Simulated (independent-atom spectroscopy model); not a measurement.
**CaV₂O₅: electron backscattering and penetration**

Material: CaV₂O₅, density 3.672 g/cm³ (from a DFT-relaxed cell). Monte Carlo simulation with 6000 electron tracks, free-atom Dirac elastic cross sections and the Joy-Luo stopping power; no straggling, secondaries or channelling.

Beam tilt 30° from the normal.

```
beam (keV)  backscatter coefficient  mean exit energy / beam energy  depth holding 99 % of tracks (nm)  median deposition depth (nm)  radius holding 90 % of exits (nm)
         3                     0.24                            0.64                                 99                            32                                 59
        25                     0.23                            0.65                               3400                          1200                               2200
        50                     0.23                            0.65                              11000                          3800                               7600
```

Run: 2.2 s of CPU time on 1 thread of Intel(R) Xeon(R) Processor @ 2.60GHz (shared host), peak memory 0.87 GiB.
